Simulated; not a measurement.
Polymorphs of HfO$_{2}$, each relaxed with LDA (plane waves, PAW):

A: Pca2_1
a = 5.1813 Å, b = 4.9757 Å, c = 4.9960 Å, α = β = γ = 90.00°

```csv
atom,site,symmetry,x,y,z
Hf,4a,1,0.0329,0.2680,0.2432
O,4a,1,0.3690,0.0731,0.3789
O,4a,1,0.2355,0.5415,0.4910
```

B: fluorite (Fm-3m)
a = b = c = 5.001 Å, α = β = γ = 90.00°

```
atom  site  symmetry       x       y       z
----  ----  --------  ------  ------  ------
Hf      4a      m-3m  0.0000  0.0000  0.0000
O       8c      -43m  0.2500  0.2500  0.2500
```

C: rutile (P4_2/mnm)
a = b = 4.7889 Å, c = 3.1858 Å, α = β = γ = 90.00°

| atom | site | symmetry | x | y | z |
|---|---|---|---|---|---|
| Hf | 2a | m.mm | 0.0000 | 0.0000 | 0.0000 |
| O | 4f | m.2m | 0.3049 | 0.3049 | 0.0000 |

Question: Rank these by energy per atom at 0 K (lowest first), as LDA gives it.

Answer: A (+0 meV/atom), B (+44 meV/atom), C (+61 meV/atom)

Question: Give each one's gap.

Answer: A 4.33 eV; B 3.66 eV; C 3.88 eV.

None of the three is the usual ambient phase, which is monoclinic (P2_1/c) and isn't ranked here. Unstable at this level: B. All cells were relaxed under the symmetry of their starts (and spin orders); stability against distortions was not tested throughout. Rows with no word on spin ran without spin polarisation. Spin–orbit coupling is left out wherever it is not named.

Energies hold the estimated change up to a 700 eV cutoff; steps of a few meV lie near the error of the meshes.

Potentials: the later of the program's two PAW sets.
